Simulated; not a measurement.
Property card for HfGeO₃

HfGeO3:
```xyz
5
Lattice="4.0159 0.0000 0.0000 0.0000 4.0159 0.0000 0.0000 0.0000 4.2519" Properties=species:S:1:pos:R:3 pbc="T T T"
Hf     2.0080     2.0080     2.4143
Ge     0.0000     0.0000     0.8247
O      0.0000     2.0080     1.9372
O      2.0080     0.0000     1.9372
O      2.0080     2.0080     0.0730
```

Space group P4mm (No. 99); conventional cell a = 4.016 Å, b = 4.016 Å, c = 4.252 Å, α = 90.00°, β = 90.00°, γ = 90.00°.

Method: r²SCAN in a plane-wave PAW code. Geometry: relaxed at this level of theory. Other levels are named where they apply.

### Cell and energy

Volume per atom: 13.71 Å³
Density: 7.24 g/cm³
Formation energy from the elements (no fitted shifts): -2.39 eV/atom

### Electronic structure

* **Band gap**: 1.66 eV (indirect)
* **Valence-band maximum**: at X
* **Conduction-band minimum**: at Z
* **Smallest direct gap on the standard path**: 2.70 eV
* **Electron effective mass**: 0.47, 0.54, 0.54 mₑ (principal values)
* **Hole effective mass**: 0.46, 0.85, 1.6 mₑ (principal values)

### Charges

- Bader charges: Hf +2.68, Ge +1.31, O -1.34 to -1.32 e

The start of the workflow was typed in or built on a structure type; neither database checked (COD, Materials Project) lists it. Whether it is the stable phase at ambient conditions was not checked. The cell was relaxed with r²SCAN under the symmetry of its start; whether a distortion lowers the energy is not shown. The run is not spin-polarised. The references are the lowest solids computed at this level, not always the standard phases (solids in place of the gases). Spin–orbit coupling is left out wherever it is not named.

Potentials: the earlier of the program's two PAW sets. The files were generated under PBE; for other functionals the program regenerates the frozen cores, and for LDA and PBEsol the local potential too.
